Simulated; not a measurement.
WS₂:
Space group R3m, hexagonal axes (No. 160); a = 3.188 Å, b = 3.188 Å, c = 22.473 Å, α = 90.00°, β = 90.00°, γ = 120.00°

```json
[
 {"atom": "W", "site": "3a", "symmetry": "3m", "x": "0.0000", "y": "0.0000", "z": "0.0000"},
 {"atom": "S", "site": "3a", "symmetry": "3m", "x": "0.0000", "y": "0.0000", "z": "0.7366"},
 {"atom": "S", "site": "3a", "symmetry": "3m", "x": "0.0000", "y": "0.0000", "z": "0.5967"}
]
```
(The calculation used a cell of 3 atoms; values per cell refer to that cell.)

Relaxed with PBE. 

Question: HSE06 on this cell (PAW) gives a gap of 2.14 eV. What does PBE give?

Answer: 1.64 eV.

Cost on shared cores: the PBE run (SCF on a 10×10×10 mesh, then bands and DOS) about 40 core-seconds (a rough figure), the HSE06 run (SCF on 7×7×7, then a few points) around 5 core-minutes (rough); the tasks are unlike.

A made-up cell: these elements were put on the sites of a structure type; the Crystallography Open Database files this formula in space group No. 160, but the cells were not matched. It is not the phase usual at ambient conditions (space group No. 194). The PBE relaxation kept the symmetry of its start; its stability against distortions is not shown here. No spin polarisation was allowed. The volume moved by 21 % from the start of the relaxation. A crystal of weakly bound layers computed without a dispersion correction: the cell and the soft elastic constants depend strongly on that. Scalar-relativistic: spin–orbit coupling is off unless named, which matters more the heavier the elements.

Potentials: the later of the program's two PAW sets.

The program is a plane-wave DFT code.
